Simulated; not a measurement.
## SnSe — quadrupolar parameters

The cell is an entry of the Crystallography Open Database (COD) whose atoms were relaxed with PBE, the cell held.

Space group Pnma (No. 62); a = 11.4200, b = 4.1900, c = 4.4600 Å.

| site | Wyckoff | site symmetry | x | y | z |
| --- | --- | --- | --- | --- | --- |
| Sn | 4c | .m. | 0.1178 | 0.2500 | 0.1028 |
| Se | 4c | .m. | 0.3579 | 0.2500 | 0.0207 |

One atom of each set is listed.

Level of theory: DFT, PBE, plane waves and PAW, scalar-relativistic, 420 eV cutoff, Γ-centred 3×7×6 k-points, Fermi–Dirac smearing 0.02 eV.

C_Q = eQV_zz/h, which is 24.18 MHz for Q = 1 b and V_zz = 10²¹ V/m²; η = (V_xx − V_yy)/V_zz.

**Question.** Give the quadrupolar parameters of the distinct sites.

**Answer.** 

| site | atoms | first shell | V_zz (10²¹ V/m²) | η | C_Q (MHz) |
| --- | --- | --- | --- | --- | --- |
| Sn | 4 | 3 Se at 2.77–2.82 Å; also 2 Se at 3.35 Å | -9.45 | 0.24 | – |
| Se | 4 | 3 Sn at 2.77–2.82 Å; also 2 Sn at 3.35 Å | -5.18 | 0.03 | – |

Sn, Se have no stable isotope with a ground-state quadrupole moment in the table, so no C_Q is given.

Without spin–orbit coupling (the program notes it for Sn) the gradients can shift by some per cent, and by up to a factor of two, as the program warns.

The relaxation (5 steps) took 2.6 min of wall time (2.6 min of CPU time) and 0.71 GiB at its peak, on 1 thread of Arm Neoverse V1 (aarch64; 8 cores open to the job, memory cap 3.0 GiB, no GPU), a shared host with a load of 0.5 a core.
